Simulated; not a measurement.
Input file for the unnamed code:

Unnamed-code input:
```yaml
crystal:
  lattice:
    - [5.0170602524, 0.0, 0.0]
    - [-2.5085301262, 4.3449016309, 0.0]
    - [0.0, 0.0, 5.5067441159]
  atoms:
    - { symbol: Si, position: [0.5239834819, 0.5239834819, 0.0] }
    - { symbol: Si, position: [0.4760165181, 0.0, 0.3333333333] }
    - { symbol: Si, position: [0.0, 0.4760165181, 0.6666666667] }
    - { symbol: O, position: [0.2567177575, 0.4143596517, 0.7937984122] }
    - { symbol: O, position: [0.5856403483, 0.8423581058, 0.1271317456] }
    - { symbol: O, position: [0.1576418942, 0.7432822425, 0.4604650789] }
    - { symbol: O, position: [0.4143596517, 0.2567177575, 0.2062015878] }
    - { symbol: O, position: [0.8423581058, 0.5856403483, 0.8728682544] }
    - { symbol: O, position: [0.7432822425, 0.1576418942, 0.5395349211] }
kpoints:
  mp_grid: { grid: [7, 7, 5] }
basis: { xc_grid: 2 }
hamiltonian:
  xc: pbe
  pseudopotentials: { paw: { folder: ./paw }, kind: paw }
scf:
  occupations: { method: gaussian, width: 0.01 }
relax:
  f_tol: 0.01
  max_steps: 60
  cell: { stress_tol: 0.015 }
output: { eigenvalues: true }
```

Output (shortened):

```
Relaxation: its limit of steps is 60 (relax.max_steps)
Pseudopotentials: kind: paw
Pseudopotential: Si, paw, valence charge 4
Pseudopotential: O, paw, valence charge 6
Functional definition: PBE
Crystal: 9 atoms, lattice volume = 120.039 Å³
Basis set: ecut = 420 eV, 2365 PW (Γ), exchange–correlation on 72×72×80 points (8 copies of the dense FFT grid, shifted against one another)
Bands: 33, of which v1, the nominal top of the filled ones, is band 24 counted from 1 (23 counted from 0)
Symmetry: 6 space group operations
Space group: P3121 (ITA 152), of the structure as read, at distance tolerance 4.9e-5 Å
k-points: 32 of 245 (time reversal used)
Initial density: superposition of atomic densities (chi_scale 0.1, normalization cell, long waves kept (reshape's long-wave potential 0.02 eV rms))
Initial wavefunctions: pseudopotential atomic-orbital guess
Eigensolver: davidson
Functional: x = pbe(κ = 0.804, μ = 0.2195149727645171), c = pbe(β = 0.06672455060314922)
all-band conjugate gradients solve this SCF's bands
SCF 1 converged in 8 iterations: F = -5322.265280 eV  dr2 = 1.37e-8
relax step   1: F+E_penalty+E_count = -5322.26528046 eV  Δ(F+E_penalty+E_count) = +0.000e0 eV  max|allowed force component| = 2.649e-3 eV/Å  Δτ_max = 0.0000 Å  P = +0.041 GPa  Ω = 120.039 Å³  (8 SCF iters, dr2 threshold 1.00e-7 eV, accepted)
density extrapolation: transplant  |δρ|_rms = 6.433e-2 e/Å³  SAD shift = 4.303e-4 e/Å³
Crystal: 9 atoms, lattice volume = 120.063 Å³
Initial density: handed on by an earlier stage of this run
Initial wavefunctions: those handed on with the density
SCF 2 converged in 4 iterations: F = -5322.265237 eV  dr2 = 1.41e-9
relax step   2: F+E_penalty+E_count = -5322.26523695 eV  Δ(F+E_penalty+E_count) = +4.350e-5 eV  max|allowed force component| = 2.865e-3 eV/Å  Δτ_max = 0.0002 Å  P = +0.020 GPa  Ω = 120.063 Å³  energy of the carried Pulay correction = -5.121e-5 eV  (4 SCF …
density extrapolation: transplant  |δρ|_rms = 6.432e-2 e/Å³  SAD shift = 2.046e-3 e/Å³
Crystal: 9 atoms, lattice volume = 120.138 Å³
SCF 3 converged in 5 iterations: F = -5322.265091 eV  dr2 = 7.25e-10
relax step   3: F+E_penalty+E_count = -5322.26509144 eV  Δ(F+E_penalty+E_count) = +1.455e-4 eV  max|allowed force component| = 3.567e-3 eV/Å  Δτ_max = 0.0011 Å  P = -0.026 GPa  Ω = 120.138 Å³  energy of the carried Pulay correction = -2.143e-4 eV  (5 SCF …
density extrapolation: transplant  |δρ|_rms = 6.429e-2 e/Å³  SAD shift = 1.219e-2 e/Å³
Crystal: 9 atoms, lattice volume = 120.325 Å³
SCF 4 converged in 6 iterations: F = -5322.264722 eV  dr2 = 1.41e-9
relax step   4: F+E_penalty+E_count = -5322.26472226 eV  Δ(F+E_penalty+E_count) = +3.692e-4 eV  max|allowed force component| = 2.139e-3 eV/Å  Δτ_max = 0.0066 Å  P = +0.013 GPa  Ω = 120.325 Å³  energy of the carried Pulay correction = -6.222e-4 eV  (6 SCF …
density extrapolation: transplant  |δρ|_rms = 6.424e-2 e/Å³  SAD shift = 1.245e-3 e/Å³
Crystal: 9 atoms, lattice volume = 120.316 Å³
SCF 5 converged in 5 iterations: F = -5322.264753 eV  dr2 = 3.70e-10
relax step   5: F+E_penalty+E_count = -5322.26475341 eV  Δ(F+E_penalty+E_count) = -3.115e-5 eV  max|allowed force component| = 2.960e-4 eV/Å  Δτ_max = 0.0006 Å  P = +0.001 GPa  Ω = 120.316 Å³  energy of the carried Pulay correction = -6.033e-4 eV  (5 SCF …
Crystal: 9 atoms, lattice volume = 120.316 Å³
Initial wavefunctions: pseudopotential atomic-orbital guess (no wavefunctions were taken with the density)
SCF 6 converged in 5 iterations: F = -5322.265248 eV  dr2 = 2.77e-12
relax step   6: F+E_penalty+E_count = -5322.26524771 eV  Δ(F+E_penalty+E_count) = -4.943e-4 eV  max|allowed force component| = 2.864e-4 eV/Å  Δτ_max = 0.0000 Å  P = +0.011 GPa  Ω = 120.316 Å³  stress off target by 1.25e-2 GPa  SCF on the basis re-selected at …
SCF converged after 5 iterations
Stability not checked: this state was not tested for a lower state beside it, because too few of the mixer's solves of this state at the end of the SCF gave a …
Free energy (F): -5322.265248 eV
Harris-Foulkes:  -5322.265248 eV  (|F-HF|=2.64e-11)
Internal energy: -5322.265248 eV  (E = F + TS)
E sigma→0 (E₀):  -5322.265248 eV
Fermi energy:    4.800541 eV
--- Per-component energies (eV) ---
  E_band       = -230.216774
  E_kinetic    = 1163.262499
  E_local      = -3033.891806  (includes V_loc(G=0)·N_el)
  E_nonlocal   = 379.089735
  E_hartree    = 1115.146091
  E_xc         = -601.910089
  E_vxc        = -695.462872  (∫ρ·V_xc dr)
  E_paw        = -2517.901820  (= ΣΔE_a)
  E_vpaw       = -273.511513  (= ΣTr[D̂ρ^β])
  E_aug_tail   = 0.005023  (compensation charges beyond the density's cutoff)
  E_ewald      = -1826.064880
  E_smearing   =  0.000000  (= −TS)
  E_closure    =  0.000000  (closes the sum)
  Σ components = -5322.265248   (vs F -5322.265248, Δ=0.00e0)
--- Forces (eV/Å), atoms counted from 1 ---
  atom   1  Si     0.00001897     0.00003286     0.00000000
  atom   2  Si    -0.00003794     0.00000000     0.00000000
  atom   3  Si     0.00001897    -0.00003286     0.00000000
  atom   4  O      0.00016763    -0.00023395     0.00008181
  atom   5  O      0.00011879     0.00026215     0.00008181
  atom   6  O     -0.00028642    -0.00002820     0.00008181
  atom   7  O     -0.00028642     0.00002820    -0.00008181
  atom   8  O      0.00016763     0.00023395    -0.00008181
  atom   9  O      0.00011879    -0.00026215    -0.00008181
  max |Σ_I F_I| component: 6.13e-17 eV/Å
--- Stress (GPa, compression-positive) ---
        0.012549       0.000000       0.000000
        0.000000       0.012549       0.000000
        0.000000       0.000000       0.006533
  P = ⅓ Tr σ = 0.0105 GPa (0.105 kbar)
  The stress holds the Pulay correction. Without it, at fixed plane waves, as pw.x and ABINIT print it: P = -0.3405 GPa
  The stress includes an estimate of the error left by incomplete SCF convergence (largest component  0.0000 GPa; it does not cover the PAW one-centre terms).
--- Band table (eV; the first three rows and the last of 32) ---
  k-point 0: bands = ["-17.2569", "-15.8191", "-15.8191", "-15.2213", "-15.1870", "-15.1870", "-6.2813", "-6.2813", "-3.4395", "-3.3404", "-3.1899", "-3.1899", "-0.8082", "-0.8082", "-0.6944", "-0.4304", "0.4786", "0.4786", "0.4788", "1.0163", "1.0163", …
  k-point 1: bands = ["-17.1841", "-16.2427", "-15.4536", "-15.2189", "-15.1953", "-15.1800", "-6.9559", "-5.4466", "-3.5239", "-3.4543", "-3.4509", "-2.8684", "-0.8925", "-0.6345", "-0.6290", "-0.3144", "0.2887", "0.4053", "0.4709", "0.6143", "1.0211", …
  k-point 2: bands = ["-16.9732", "-16.6465", "-15.2364", "-15.2125", "-15.2041", "-15.1758", "-7.3366", "-4.6073", "-3.9217", "-3.5848", "-3.5772", "-2.6221", "-0.7754", "-0.5705", "-0.5187", "-0.0981", "0.0609", "0.1789", "0.2431", "0.4265", "0.8559", …
  k-point 31: bands = ["-16.7355", "-16.2749", "-15.9490", "-15.2658", "-15.2351", "-15.2162", "-6.0946", "-5.3820", "-4.5643", "-3.2437", "-2.9877", "-2.9386", "-1.1641", "-0.8741", "-0.6316", "-0.0412", "0.0758", "0.1952", "0.8319", "0.9422", "1.1249", …
  band table: 33 of 33 bands, residual norms ≤ 1.0e-3 eV
--- Relaxed structure (5 steps of the walk, 5 accepted, 1 SCFs on fresh bases) ---
  F+E_penalty+E_count = -5322.26524771 eV   max|allowed force component| = 2.864e-4 eV/Å   (the final SCF, on the basis selected at the relaxed cell)
to start a new deck from the relaxed geometry:
  cell:  # Å, volume = 120.3159 Å³
    - [5.021371960843882, 0.0, -2.6763398552877332e-19]
    - [-2.510685980421941, 4.348635679941681, 4.101921410053295e-19]
    - [-2.937560644841119e-19, 3.502788671978122e-19, 5.509949326787927]
  atoms:
    - { symbol: Si, position: [0.5234160943829236, 0.5234160943829235, 0.0] }
    - { symbol: Si, position: [0.47658390561707636, 0.0, 0.3333333333333333] }
    - { symbol: Si, position: [5.552330228836993e-17, 0.4765839056170765, 0.6666666666666667] }
    - { symbol: O, position: [0.2556676158470616, 0.41447026801056686, 0.7946354402924153] }
    - { symbol: O, position: [0.585529731989433, 0.8411973478364947, 0.12796877362574835] }
    - { symbol: O, position: [0.15880265216350523, 0.7443323841529383, 0.46130210695908175] }
    - { symbol: O, position: [0.41447026801056686, 0.25566761584706155, 0.2053645597075849] }
    - { symbol: O, position: [0.8411973478364948, 0.585529731989433, 0.8720312263742515] }
    - { symbol: O, position: [0.7443323841529383, 0.15880265216350525, 0.5386978930409182] }
```

Cost: around 90 core-seconds (rough) on shared cores.

Space group P3_121. Symmetry was held in the PBE relaxation.

Potentials: the earlier of the program's two PAW sets.

The unnamed code is a plane-wave DFT program.
